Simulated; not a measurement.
Crystals of one structure type (wurtzite) and one family of elements, relaxed and computed with an electronic-structure code at the PBE level (PAW).

| crystal | V (Å³/atom) | B₀ by P(V) fit (GPa) |
|---|---|---|
| ZnO | 12.33 | 129 |
| ZnS | 20.18 | ? |
| CdS | 26.04 | 53.2 |
| CdSe | 29.75 | 44.6 |

Question: Fit a straight line to ln B₀ against ln V and predict the withheld value.

Answer: Least squares on the 3 shown rows: ln B₀ = -1.20 × ln V + (7.876), with a scatter of 1 %. For ZnS this gives 71.5. The run itself gave 69.1, a few per cent lower. Three rows with two fitted parameters leave too little to judge the line's true scatter, so a miss of this size doesn't mark ZnS as an exception.

All cells were relaxed under the symmetry of their starts (and spin orders); stability against distortions was not tested throughout. Spin–orbit coupling is left out wherever it is not named.

Potentials: the later of the program's two PAW sets.
